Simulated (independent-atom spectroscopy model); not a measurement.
# X-ray reflectivity of Si₃N₄ / GaP / Ta / HfN / GaAs

Model calculation of the specular X-ray reflectivity by Parratt recursion with Névot-Croce roughness and Henke factors; no beam divergence or background; θ is the grazing angle of incidence, not 2θ. Photon energy 8047.8 eV; layers from the top.

| layer | density (g/cm³) | thickness (nm) | roughness of its top (nm) |
| --- | --- | --- | --- |
| Si₃N₄ | 2.99 | 24.8 | 0.69 |
| GaP | 4.13 | 15 | 0.97 |
| Ta | 16.37 | 11.1 | 0.55 |
| HfN | 12.05 | 5.9 | 0.89 |
| GaAs | 5.32 | substrate | 0.25 |

| θ (°) | log₁₀ R |
| --- | --- |
| 0.07 | 0.00 |
| 0.09 | 0.00 |
| 0.11 | -0.01 |
| 0.13 | -0.01 |
| 0.15 | -0.01 |
| 0.17 | -0.01 |
| 0.19 | -0.01 |
| 0.21 | -0.02 |
| 0.23 | -0.03 |
| 0.25 | -0.05 |
| 0.27 | -0.25 |
| 0.29 | -0.22 |
| 0.31 | -0.15 |
| 0.33 | -0.37 |
| 0.35 | -0.24 |
| 0.37 | -0.18 |
| 0.39 | -0.25 |
| 0.41 | -0.26 |
| 0.43 | -0.20 |
| 0.45 | -0.22 |
| 0.47 | -0.33 |
| 0.49 | -0.42 |
| 0.51 | -0.46 |
| 0.53 | -0.62 |
| 0.55 | -0.96 |
| 0.57 | -1.23 |
| 0.59 | -1.19 |
| 0.61 | -1.17 |
| 0.63 | -1.36 |
| 0.65 | -1.79 |
| 0.67 | -2.19 |
| 0.69 | -2.18 |
| 0.71 | -1.97 |
| 0.73 | -1.80 |
| 0.75 | -1.83 |
| 0.77 | -1.95 |
| 0.79 | -1.84 |
| 0.81 | -1.73 |
| 0.83 | -1.83 |
| 0.85 | -2.17 |

The reflectivity stays below one half from 0.47° on. Away from its ends the grid shows 6 minima deeper than 0.02 in log₁₀ R, and log₁₀ R is -2.2 at 0.85°. Above the critical angle this step would barely resolve the fastest fringes.
